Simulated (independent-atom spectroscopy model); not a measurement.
**X-ray reflectivity of Ti / SrTiO₃ / SiC**

Simulated: specular X-ray reflectivity by Parratt recursion with Névot-Croce roughness and Henke factors; no beam divergence or background; θ is the grazing angle of incidence, not 2θ. Photon energy 8047.8 eV; layers from the top.

| layer | density (g/cm³) | thickness (nm) | roughness of its top (nm) |
| --- | --- | --- | --- |
| Ti | 4.06 | 3.48 | 0.59 |
| SrTiO₃ | 4.91 | 10.5 | 0.7 |
| SiC | 3.21 | substrate | 0.76 |

(θ (°), log₁₀ R): (0.100, -0.02), (0.150, -0.04), (0.200, -0.06), (0.250, -0.09), (0.300, -0.34), (0.350, -0.79), (0.400, -1.54), (0.450, -2.36), (0.500, -2.21), (0.550, -2.20), (0.600, -2.46), (0.650, -2.97), (0.700, -3.46), (0.750, -3.22), (0.800, -3.06), (0.850, -3.12), (0.900, -3.34), (0.950, -3.68), (1.000, -3.85), (1.050, -3.74), (1.100, -3.66), (1.150, -3.72), (1.200, -3.91), (1.250, -4.18), (1.300, -4.41), (1.350, -4.43), (1.400, -4.39), (1.450, -4.44), (1.500, -4.61), (1.550, -4.88), (1.600, -5.16), (1.650, -5.25), (1.700, -5.22), (1.750, -5.24), (1.800, -5.38), (1.850, -5.62), (1.900, -5.85), (1.950, -5.92), (2.000, -5.87), (2.050, -5.87)

The reflectivity stays below one half from 0.3° on. Away from its ends the grid shows 6 minima deeper than 0.02 in log₁₀ R, and log₁₀ R is -5.9 at 2.05°.
